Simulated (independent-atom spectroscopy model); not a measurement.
**Angle-resolved photoemission from 0.73 nm BN on MgO**

Calculated: angle-resolved photoelectron peak ratio of a uniform film on a substrate, with effective attenuation lengths from TPP-2M inelastic mean free paths (nominal band gaps) corrected for elastic scattering by the single-scattering albedo, Dirac-Hartree-Slater cross sections, magic-angle geometry in the dipole approximation. Angles are from the surface normal. Film BN (1.98 g/cm³) on MgO (3.58 g/cm³), photon energy 5414.7 eV, peaks N 1s (film) and Mg 1s (substrate).

Attenuation lengths: 10.5 nm for the film peak in the film, 8.89 nm for the substrate peak in the film and 7.19 nm in the substrate.

The ratio is R = R∞·[1 − exp(−d/(L_f cos θ))]/exp(−d/(L_s cos θ)), with L_f and L_s the first two lengths and R∞ = 0.1478 the ratio of the bulk signals, which holds the third.

```csv
emission angle (°),film/substrate ratio
0,0.0107
10,0.0109
20,0.0115
30,0.0125
40,0.0142
45,0.0155
50,0.0172
55,0.0194
```
